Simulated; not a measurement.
Sb$_{2}$Te$_{3}$:
Space group R-3m, hexagonal axes (No. 166); a = b = 4.289 Å, c = 31.131 Å, α = β = 90.00°, γ = 120.00°

| atom | site | symmetry | x | y | z |
|---|---|---|---|---|---|
| Sb | 6c | 3m | 0.0000 | 0.0000 | 0.3969 |
| Te | 6c | 3m | 0.0000 | 0.0000 | 0.2154 |
| Te | 3a | -3m | 0.0000 | 0.0000 | 0.0000 |
(The calculation used a cell of 5 atoms; values per cell refer to that cell.)

Relaxed at zero pressure with r²SCAN+D4 (plane waves, PAW).

Q: The volume is lowered by 3 % and shape and atoms relax at that volume. What pressure results, and how do the axes share the change?

A: 1.0 GPa; a -0.6 %, b -0.6 %, c -1.9 %; the energy rises by 3 meV/atom.

Q: The gap sampled on the k-mesh is 0.34 eV before. And after?

A: 0.22 eV.

Q: Give the new structure.

A: 
Space group R-3m, hexagonal axes (No. 166); a = b = 4.2645 Å, c = 30.5423 Å, α = β = 90.00°, γ = 120.00°

```json
[
 {"atom": "Sb", "site": "6c", "symmetry": "3m", "x": "0.0000", "y": "0.0000", "z": "0.3978"},
 {"atom": "Te", "site": "6c", "symmetry": "3m", "x": "0.0000", "y": "0.0000", "z": "0.2133"},
 {"atom": "Te", "site": "3a", "symmetry": "-3m", "x": "0.0000", "y": "0.0000", "z": "0.0000"}
]
```

The phase is kept; no other phase was compared at this pressure.

The cell was relaxed with r²SCAN+D4 under the symmetry of its start. Spin–orbit coupling is left out wherever it is not named.

Potentials: the later of the program's two PAW sets.
